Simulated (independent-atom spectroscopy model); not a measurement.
**Photoelectron survey of Th₂N₃**

Material: Th₂N₃, density 10.392 g/cm³ (from a cell in the Crystallography Open Database). Simulated survey. Each area is atoms × Dirac-Hartree-Slater cross section × dipole angular factor (unpolarised light) × TPP-2M mean free path, with flat transmission and tabulated elemental binding energies, so there are no chemical shifts. The TPP-2M gap parameter is set to 0, which shortens the paths if the solid is an insulator. Listed are full shells bound by more than 14 eV, with kinetic energy above 150 eV and area above 1 % of the strongest (a doublet is listed only if both partners pass the cuts on binding and kinetic energy, and then whole if its stronger partner passes 1 %); Auger lines and the 2s levels of N, O and F are left out, and shallow levels are bands in real solids.

Conditions: photon energy 1486.7 eV, 54.7° between source and analyser.

```
binding energy (eV)  assignment  relative intensity
               16.6    Th 6p3/2                 1.9
               24.5    Th 6p1/2                0.67
               85.4    Th 5d5/2                15.7
               92.5    Th 5d3/2                10.7
              182.0    Th 5p3/2                 9.7
              229.0    Th 5p1/2                 3.0
              290.0       Th 5s                 3.1
              333.1    Th 4f7/2               100.0
              342.4    Th 4f5/2                78.0
              401.6        N 1s                11.1
              675.2    Th 4d5/2                54.4
              712.1    Th 4d3/2                34.9
              966.4    Th 4p3/2                18.6
             1168.0    Th 4p1/2                 3.2
             1330.0       Th 4s                 2.5
```
